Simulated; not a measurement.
**A decomposition energy, worked out: GaB2As2**

Method: DFT PBE, scalar-relativistic, plane waves, PAW. All cells share a 420 eV cutoff and Γ-centred k meshes spaced at most about 0.3 Å⁻¹ (about 0.25 or finer for metals, 2π included). No spin polarisation.

Formation energies are uncorrected and refer to the elements' standard structures at the same level.

All energies are static (0 K, no zero-point motion). Weakly bound directions are ill-defined at this level, which has no dispersion term (GaB2As2 P-3m1). In GaB2As2 P-3m1 an odd number of electrons in the primitive cell allows no gap without spin; a larger cell or a magnetic state could open one. The reference form of As is held partly by dispersion forces, which this level lacks.

A trial structure of GaB2As2 (reached from: CaBe2As2 type (P-3m1); relaxed: space group P-3m1 (No. 164), a = 3.366 Å, c = 9.117 Å) has a formation energy of 0.374 eV/atom. At its composition the lowest mixture among the elements and 4 reference phases computed alike (others may be missing) consists of these:

```json
{"phase": "As (solid)", "source": "element", "ΔE_f (eV/atom)": "-0.001"}
{"phase": "B6As (R-3m)", "source": "Materials Project", "ΔE_f (eV/atom)": "-0.174"}
{"phase": "GaAs (F-43m)", "source": "COD", "ΔE_f (eV/atom)": "-0.352"}
```

The lowest database cell of As (-0.001) lies slightly below the reference, hence the non-zero entry.

**Question.** Write the balanced decomposition and find its energy per atom, per formula unit and per mole of formula units.

**Answer.** Balancing Ga, B and As gives 3 GaB2As2 → 2 As + B6As + 3 GaAs. The left side holds 15 atoms, and the products take 2/15 (As), 7/15 (B6As) and 6/15 (GaAs) of them. The mixture therefore lies at 2/15 × (-0.001) + 7/15 × (-0.174) + 6/15 × (-0.352) = -0.222 eV/atom. The reaction energy is -0.222 − (0.374) = -0.596 eV/atom. Times 5 atoms that is -2.980 eV per GaB2As2, and times 96.485 it is -288 kJ per mole of GaB2As2. Decomposition is downhill, so the trial structure is unstable against this mixture.
